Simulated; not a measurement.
In r²SCAN in a plane-wave PAW code, Si in the cubic phase (Fd-3m; Si on 32e) relaxes to a = 11.770 Å.

The Kohn–Sham gap is 0.11 eV (direct). The valence maximum lies at Γ and the conduction minimum at Γ. HSE06 on the same cell gives 0.43 eV.

The bulk modulus is 29.8 GPa. The relaxed-ion elastic constants in GPa are C11 = 28.1, C12 = 31.3, C44 = 7.0.

The start of the workflow was typed in or built on a structure type. Its sites differ from those of the usual phase in this space group: another stacking or structure type. The cell was relaxed with r²SCAN under the symmetry of its start. At this level the phase is mechanically unstable. The volume moved by 40 % from the start of the relaxation.

Potentials: the later of the program's two PAW sets.
